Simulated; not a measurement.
ZnCu₂SnS₄ in space group Pmn2_1 (No. 31; Pearson symbol oP16) under volume change, r²SCAN in a plane-wave PAW code, shape and atoms relaxed at each volume.

```
V (Å³/atom)  E − E(relaxed) (meV/atom)  P (GPa)  gap on the k-mesh (eV)
-----------  -------------------------  -------  ----------------------
18.043                            45.7     8.98                    0.68
18.638                            19.1     5.46                    0.58
19.233                             4.5     2.49                    0.48
19.828                             0.0     0.00                    0.39
20.423                             4.0    -2.11                    0.31
21.017                            15.2    -3.87                    0.23
21.612                            32.4    -5.35                    0.16
```

**Question.** What does a third-order Birch–Murnaghan fit give for V₀, B₀ and B′?

**Answer.** V₀ = 19.83 Å³/atom, B₀ = 76.2 GPa, B′ = 4.7.

**Question.** How does the gap respond to pressure near equilibrium?

**Answer.** dE_g/d ln V ≈ -2.9 eV, so dE_g/dP = −(dE_g/d ln V)/B₀ ≈ 38 meV/GPa (for the gap sampled on this mesh).

The workflow started from a Materials Project entry (that database holds measured and hypothetical structures alike); the Crystallography Open Database copy checked does not list it. With Zn and Sn taken as one species the cell has the higher symmetry Pmc2_1, so it may be an ordered model of a mixed-site phase. It is not the phase usual at ambient conditions (space group No. 82). Symmetry was held in the r²SCAN relaxation; whether a distortion lowers the energy is not shown. The run is not spin-polarised. Spin–orbit coupling is left out wherever it is not named.

Potentials: the later of the program's two PAW sets.
